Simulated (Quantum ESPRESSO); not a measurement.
```yaml
crystal:
  lattice:
    - [4.86771, 0.00000, 0.00000]
    - [0.00000, 4.86771, 0.00000]
    - [0.00000, 0.00000, 3.25880]
  atoms:
    - { symbol: Zr, position: [0.00000, 0.00000, 0.00000] }
    - { symbol: Zr, position: [0.50000, 0.50000, 0.50000] }
    - { symbol: O, position: [0.69440, 0.30560, 0.00000] }
    - { symbol: O, position: [0.30560, 0.69440, 0.00000] }
    - { symbol: O, position: [0.19440, 0.19440, 0.50000] }
    - { symbol: O, position: [0.80560, 0.80560, 0.50000] }
```
The cell comes from the Materials Project (a computed structure). It is ZrO2 in P4₂/mnm; whether this form has been observed was not checked. Stability against distortions was not tested. The run has no spin polarisation.

A lattice sum over point charges, one formal value an element (Zr +4, O -2), with no Sternheimer factor, costs far less than a self-consistent run. Taken along the main axis of each site's self-consistent tensor, it gives:

| site | V along that axis, point charges (a.u.) |
|---|---|
| Zr (atoms 1, 2) | 0.015 |
| O (atoms 3, 4, 5, 6) | -0.152 |

Problem. How do the values of PBE PAW (JTH datasets; density from pw.x of a modified build of Quantum ESPRESSO, gradients reconstructed from it by a script) compare?

Solution. 
```tsv
site	Vzz, PAW (a.u.)	PAW over point charges
Zr	0.696	46
O	-0.114	0.7
```
  Cores are frozen. Against all-electron runs on small test molecules, this scheme's |Vzz| missed by −2 to +6 % on O. Zr had no test against all-electron runs.
